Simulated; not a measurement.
TiPbO3 (cubic perovskite, space group No. 221) under volume change, plane-wave PAW r²SCAN, scaled uniformly.

| V (Å³/atom) | E − E(relaxed) (meV/atom) | P (GPa) |
|---|---|---|
| 11.094 | 70.3 | 22.35 |
| 11.460 | 29.5 | 13.66 |
| 11.826 | 7.0 | 6.27 |
| 12.191 | 0.0 | -0.01 |
| 12.557 | 6.3 | -5.34 |
| 12.923 | 23.8 | -9.88 |
| 13.288 | 50.8 | -13.73 |

### Question
What does a third-order Birch–Murnaghan fit give for V₀, B₀ and B′?

### Answer
V₀ = 12.19 Å³/atom, B₀ = 193 GPa, B′ = 4.4.

Space group Pm-3m (cubic perovskite). This is a known high-temperature phase of the composition, computed here at zero pressure and temperature. Symmetry was held in the r²SCAN relaxation. At this level the phase is dynamically unstable (imaginary phonons). No spin polarisation was allowed. Spin–orbit coupling is left out wherever it is not named.

Potentials: the earlier of the program's two PAW sets.
